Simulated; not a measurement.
Relaxed-ion elastic tensor of GaMo3N (anti-perovskite, Pm-3m) in GPa (Voigt order), PBEsol (plane waves, PAW); density 9.21 g/cm³, 13.41 Å³ per atom.

```csv
,1,2,3,4,5,6
1,540,128,128,0.0,0.0,0.0
2,128,540,128,0.0,0.0,0.0
3,128,128,540,0.0,0.0,0.0
4,0.0,0.0,0.0,87.2,0.0,0.0
5,0.0,0.0,0.0,0.0,87.2,0.0
6,0.0,0.0,0.0,0.0,0.0,87.2
```

### Question
Is the crystal mechanically stable?

### Answer
Yes: the smallest eigenvalue of C is 87.2 GPa.

### Question
Work out the Voigt, Reuss and Hill averages.

### Answer
K_V = 265, K_R = 265, K_H = 265; G_V = 135, G_R = 113, G_H = 124 GPa.

### Question
Give Young's modulus, Poisson's ratio, Pugh's ratio and the universal anisotropy index.

### Answer
E = 9KG/(3K + G) = 322 GPa; ν = 0.30; K/G = 2.14 (ductile by the Pugh limit of 1.75); A_U = 5G_V/G_R + K_V/K_R − 6 = 0.94.

### Question
Estimate the sound speeds and the Debye temperature.

### Answer
v_l = √((K + 4G/3)/ρ) = 6840 m/s, v_t = √(G/ρ) = 3670 m/s, mean 4100 m/s; Θ = (h/k)(3n/4πV)^(1/3) v_m = 514 K.

### Question
Give the Zener ratio and Young's modulus along [100], [110] and [111].

### Answer
A = 2C44/(C11 − C12) = 0.42; 1/E = S11 − 2(S11 − S12 − S44/2)Γ with Γ = 0, 1/4, 1/3 gives 491, 271, 236 GPa.

The start of the workflow was typed in or built on a structure type; neither database checked (COD, Materials Project) lists it. Its standing as an ambient phase is unchecked. The cell was relaxed with PBEsol under the symmetry of its start; phonons show weakly imaginary modes. The workflow began spin-polarised and lost its moments. As this level gives no gap, shear constants depend on the k-mesh and smearing (Fermi–Dirac, 0.1 eV here).

Potentials: the earlier of the program's two PAW sets. The files were generated under PBE; for other functionals the program regenerates the frozen cores, and for LDA and PBEsol the local potential too.
